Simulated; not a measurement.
## Field gradients of K2Ge2Pb2O7 from run to run

Cell of run 1: a Materials Project structure (computed, not necessarily an observed phase), atoms as given.

Space group P-3 (No. 147); a = 5.8856, c = 8.1086 Å, γ = 120.00°.

| site | Wyckoff | site symmetry | x | y | z |
| --- | --- | --- | --- | --- | --- |
| K | 2d | 3.. | 0.6667 | 0.3333 | 0.9204 |
| Ge | 2c | 3.. | 0.0000 | 0.0000 | 0.2774 |
| Pb | 2d | 3.. | 0.3333 | 0.6667 | 0.6182 |
| O7 | 6g | 1 | 0.8201 | 0.1484 | 0.2090 |
| O10 | 1b | -3.. | 0.0000 | 0.0000 | 0.5000 |

One atom of each set is listed.

All runs are DFT with the program (plane waves and PAW, scalar-relativistic unless spin–orbit coupling is named, Γ-centred meshes, Fermi–Dirac smearing where given) in this cell.

Run 1: PBE, gradients read without the response of the cores, atoms as given; 420 eV, 5×5×3 k-points, smearing 0.02 eV.
Run 2: r2SCAN, gradients read without the response of the cores, atoms as given; 500 eV, 5×5×3 k-points, smearing 0.02 eV.
Run 3: PBE with spin–orbit coupling, gradients read without the response of the cores, atoms as given; 420 eV, 5×5×3 k-points, smearing 0.02 eV.

```tsv
run	Ge V_zz (η)	Pb V_zz (η)	O7 V_zz (η)
1	8.48 (0.00)	-30.5 (0.00)	9.37 (0.57)
```

The results of the other runs, out of order. V_zz in 10²¹ V/m²; 3 of the 5 sets of like atoms are followed.

| result | Ge V_zz (η) | Pb V_zz (η) | O7 V_zz (η) |
| --- | --- | --- | --- |
| A | 8.64 (0.00) | -33.6 (0.00) | 9.34 (0.57) |
| B | 8.43 (0.00) | -31.6 (0.00) | 9.46 (0.60) |

Problem. Which result belongs to which run?

Solution. A is run 2, B is run 3. Taken one at a time, the functional (r2SCAN with its higher cutoff) moves the tensors on these sites by up to 3.06 (largest principal value of the change, on Pb), spin–orbit coupling by 1.03 (Pb).

In run 2 the atoms aren't at the calculated equilibrium (largest force 0.51 eV/Å).

Timing: 3 timed runs behind this (inputs of 13 atoms) took 12 s to 2.1 min of wall time each, on one thread of AMD EPYC 9R14 (Zen 4). Launch command: `dft run input.yaml --threads 1 --pin off --max-ram 3072MiB --backend cpu --events-out ev --progress --plain --runs-dir out`. The hosts were shared, so the times are rough. The program was a development build.
